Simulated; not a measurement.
Starting cell, CoPdO2 (delafossite type, space group R-3m):

```yaml
crystal:
  lattice:
    - [1.40743, 0.81258, 5.87743]
    - [-1.40743, 0.81258, 5.87743]
    - [0.00000, -1.62516, 5.87743]
  atoms:
    - { symbol: Pd, position: [0.00000, 0.00000, 0.00000] }
    - { symbol: Co, position: [0.50000, 0.50000, 0.50000] }
    - { symbol: O, position: [0.11259, 0.11259, 0.11259] }
    - { symbol: O, position: [0.88741, 0.88741, 0.88741] }
```

In each cell atom 3 (O, nearest neighbour Co at 1.884 Å; its periodic images, 2.8 Å or more away, move with it) moves by s·(0.000, 0.863, 0.506) (towards the nearest neighbour), the rest being held.

Level of theory: PBEsol (plane waves to 420 eV, PAW, scalar-relativistic). k mesh 13×13×13 (Γ-centred), Fermi-Dirac smearing 0.05 eV. E stands for the smeared free energy. With partly filled bands, energies and forces of such displacements shift with the k mesh and the smearing. CoPdO2 is run without spin polarisation and with no Hubbard U. CoPdO2 was placed on the delafossite prototype; in this space group it isn't among the measured cells at hand, so whether it has been observed is unchecked. CoPdO2 was relaxed with its symmetry unable to fall. The zero of ΔE is the undisplaced structure. The last digit holds for this mesh only.

```
s (Å)   ΔE (meV/cell)
------  -------------
-0.380          851.4
-0.304          604.9
-0.228          374.6
-0.152          181.8
-0.076           49.3
0.000             0.0
0.076            58.5
0.152           254.5
0.228           626.7
0.304        withheld
0.380          2137.8
```

Fit a polynomial form (powers 2, 3, 4) to the given rows and predict ΔE at s = 0.304.

Least squares on the 10 given rows: ΔE = (9328)·s² + (11630)·s³ + (7139)·s⁴, in meV/cell with s in Å; root-mean-square residual 6.89 meV/cell. At 0.304 the fit gives 1249.8 meV/cell; the calculation gives 1229.5 meV/cell, so the interpolation is off by 20.3 (+1.7 %). The quadratic term alone would give 862.1 meV/cell.

(A displaced cell: forces are minus the slopes of the energy, force constants its curvatures, and phonons follow from these.)
